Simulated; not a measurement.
Here is the system:

MnAl:
```
CELL_PARAMETERS angstrom
      3.02654     0.00000     0.00000
      0.00000     3.02654     0.00000
      0.00000     0.00000     3.02654
ATOMIC_POSITIONS crystal
  Mn 0.50000 0.50000 0.50000
  Al 0.00000 0.00000 0.00000
```
The run is spin-polarised.

This is the r²SCAN-relaxed structure.

Problem. All from the unnamed program at the r²SCAN level (PAW), unless another level is named. Estimate the Bader charges.

Solution. Mn -0.61, Al +0.61 e.

Space group Pm-3m (CsCl type). The workflow started from a Materials Project entry (that database holds measured and hypothetical structures alike); the Crystallography Open Database copy checked does not list it. With Mn and Al taken as one species the cell has the higher symmetry Im-3m, so it may be an ordered model of a mixed-site phase. Its standing as an ambient phase is unchecked. Symmetry was held in the r²SCAN relaxation; its stability against distortions is not shown here. Magnetic state: ferromagnetic, chosen from 4 collinear starts compared on coarse meshes (ties went to the first, and starts can fall back to one state), not a proven ground state. Other orbital occupations within this spin state were not tried. For itinerant 3d metals, meta-GGAs of the SCAN family and hybrids are commonly reported to give too large moments.

Potentials: the later of the program's two PAW sets.
